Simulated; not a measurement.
NaF (rock salt, Fm-3m) under volume change, plane-wave PAW PBEsol, scaled uniformly.

```
V (Å³/atom)  E − E(relaxed) (meV/atom)  P (GPa)  gap on the k-mesh (eV)
-----------  -------------------------  -------  ----------------------
11.286                            18.1     5.68                    6.72
11.658                             7.5     3.45                    6.53
12.030                             1.8     1.57                    6.36
12.402                             0.0    -0.01                    6.20
12.774                             1.7    -1.35                    6.05
13.146                             6.1    -2.48                    5.90
13.518                            13.1    -3.44                    5.77
```

Task: What does a third-order Birch–Murnaghan fit give for V₀, B₀ and B′?

Result: V₀ = 12.40 Å³/atom, B₀ = 48.5 GPa, B′ = 4.6.

Task: How does the gap respond to pressure near equilibrium?

Result: dE_g/d ln V ≈ -5.2 eV, so dE_g/dP = −(dE_g/d ln V)/B₀ ≈ 110 meV/GPa (for the gap sampled on this mesh).

Symmetry was held in the PBEsol relaxation; of distortions, only those at the zone centre were tested.

Potentials: the later of the program's two PAW sets.
